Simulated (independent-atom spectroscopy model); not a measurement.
# Angle-resolved photoemission from 0.51 nm V on SiC

Model calculation of the angle-resolved photoelectron peak ratio of a uniform film on a substrate, with effective attenuation lengths from TPP-2M inelastic mean free paths (nominal band gaps) corrected for elastic scattering by the single-scattering albedo, Dirac-Hartree-Slater cross sections, magic-angle geometry in the dipole approximation. Angles are from the surface normal. Film V (5.57 g/cm³) on SiC (3.21 g/cm³), photon energy 1486.7 eV, peaks V 2p3/2 (film) and C 1s (substrate).

Attenuation lengths: 1.55 nm for the film peak in the film, 1.86 nm for the substrate peak in the film and 2.32 nm in the substrate.

The ratio is R = R∞·[1 − exp(−d/(L_f cos θ))]/exp(−d/(L_s cos θ)), with L_f and L_s the first two lengths and R∞ = 5.698 the ratio of the bulk signals, which holds the third.

| emission angle (°) | film/substrate ratio |
| --- | --- |
| 0 | 2.11 |
| 10 | 2.14 |
| 20 | 2.26 |
| 30 | 2.48 |
| 40 | 2.85 |
| 45 | 3.13 |
| 50 | 3.51 |
| 55 | 4.02 |
